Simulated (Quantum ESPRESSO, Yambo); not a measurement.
A free-standing WS2/MoS₂ heterobilayer (symmetry P3m1, slab cell 28.2 Å high): one geometry, one set of PBE (pw.x of Quantum ESPRESSO, ONCV potentials, scalar-relativistic) orbitals, self-energies from Yambo (6×6×1 Γ-centred k mesh, bands 3 to 171 and a 6 Ry block in the screening, 171 bands in G with the Bruneval-Gonze terminator, plasmon pole fitted at 27.2 eV, slab-truncated Coulomb interaction, stochastic integration of W near q = 0).

| level | gap Γ → K (eV) | direct gap at K (eV) |
|---|---|---|
| PBE (Quantum ESPRESSO) | 1.21 | 1.57 |
| exchange only (Hartree-Fock self-energy on PBE orbitals) | 6.11 | 6.22 |
| G0W0@PBE, plasmon pole | ? | ? |

Question: What belongs in the gaps?

Answer: 
- G0W0@PBE, plasmon pole, gap Γ → K (eV): 1.81
- G0W0@PBE, plasmon pole, direct gap at K (eV): 2.13

Bare exchange has no screening and gives the widest gap.

Convergence of the G0W0 settings was not tested.

Spin-orbit coupling is not included.

Geometry relaxed with PBE+D3(BJ); primitive cell a = 3.155 Å, b = 3.155 Å, c = 28.200 Å, α = 90.00°, β = 90.00°, γ = 120.00°.
